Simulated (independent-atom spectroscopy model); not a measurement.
Simulated: specular X-ray reflectivity by Parratt recursion with Névot-Croce roughness and Henke factors; no beam divergence or background; θ is the grazing angle of incidence, not 2θ. Photon energy 17479.3 eV (λ = 0.7093 Å).

**Question.** A film of CdTe lies on SiC (density 3.21 g/cm³, roughness 0.51 nm). What thickness, density and surface roughness give this curve?

(θ (°), log₁₀ R): (0.060, -0.01), (0.070, -0.01), (0.080, -0.02), (0.090, -0.02), (0.100, -0.03), (0.110, -0.03), (0.120, -0.04), (0.130, -0.06), (0.140, -0.10), (0.150, -0.59), (0.160, -0.65), (0.170, -1.12), (0.180, -1.30), (0.190, -1.16), (0.200, -1.58), (0.210, -1.87), (0.220, -1.59), (0.230, -1.70), (0.240, -2.17), (0.250, -2.21), (0.260, -1.97), (0.270, -2.07), (0.280, -2.49), (0.290, -2.62), (0.300, -2.33), (0.310, -2.34), (0.320, -2.66), (0.330, -3.01), (0.340, -2.72), (0.350, -2.60), (0.360, -2.78), (0.370, -3.21), (0.380, -3.18), (0.390, -2.90), (0.400, -2.91), (0.410, -3.22), (0.420, -3.58), (0.430, -3.30), (0.440, -3.13), (0.450, -3.25)

**Answer.** The curve was made with thickness 41.3 nm, density 5.66 g/cm³ and roughness 0.59 nm. In a fit the fringe spacing fixes the thickness, the fringe contrast, and the critical angle where the film's is the higher one, the density, and the decay at high angle the roughness. Three successive clear minima on this grid, from 0.33° to 0.42°, give λ/(2Δsin θ) ≈ 45 nm without a refraction correction.
